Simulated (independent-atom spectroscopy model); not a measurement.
## Sr₃Fe₂Br₂O₅: photoelectron survey

Material: Sr₃Fe₂Br₂O₅, density 5.134 g/cm³ (from a cell in the Crystallography Open Database). Peak areas are calculated for a homogeneous solid (computed cross sections, dipole angular factors, TPP-2M paths, tabulated binding energies of the elements, no chemical shifts). The TPP-2M gap parameter is set to 0, which shortens the paths if the solid is an insulator. At this photon energy non-dipole terms are ignored and TPP-2M is extrapolated. Listed are full shells bound by more than 14 eV, with kinetic energy above 150 eV and area above 1 % of the strongest (a doublet is listed only if both partners pass the cuts on binding and kinetic energy, and then whole if its stronger partner passes 1 %); Auger lines and the 2s levels of N, O and F are left out, and shallow levels are bands in real solids.

Conditions: photon energy 2984.3 eV, 90° between source and analyser.

```
binding energy (eV)  assignment  relative intensity
               20.1    Sr 4p3/2                 3.2
               21.6    Sr 4p1/2                 1.7
               27.0       Br 4s                 1.1
               38.9       Sr 4s                 2.7
               52.7       Fe 3p                 4.9
               69.0    Br 3d5/2                 2.7
               70.0    Br 3d3/2                 1.9
               91.3       Fe 3s                 4.0
              134.2    Sr 3d5/2                 7.6
              136.0    Sr 3d3/2                 5.3
              182.0    Br 3p3/2                12.3
              189.0    Br 3p1/2                 6.5
              257.0       Br 3s                 8.9
              270.0    Sr 3p3/2                25.8
              280.3    Sr 3p1/2                13.6
              358.7       Sr 3s                16.4
              532.0        O 1s                19.9
              706.8    Fe 2p3/2                22.8
              719.9    Fe 2p1/2                11.9
              844.6       Fe 2s                21.4
             1550.0    Br 2p3/2                61.4
             1596.0    Br 2p1/2                31.6
             1782.0       Br 2s                26.4
             1940.0    Sr 2p3/2               100.0
             2007.0    Sr 2p1/2                50.3
             2216.0       Sr 2s                32.7
```
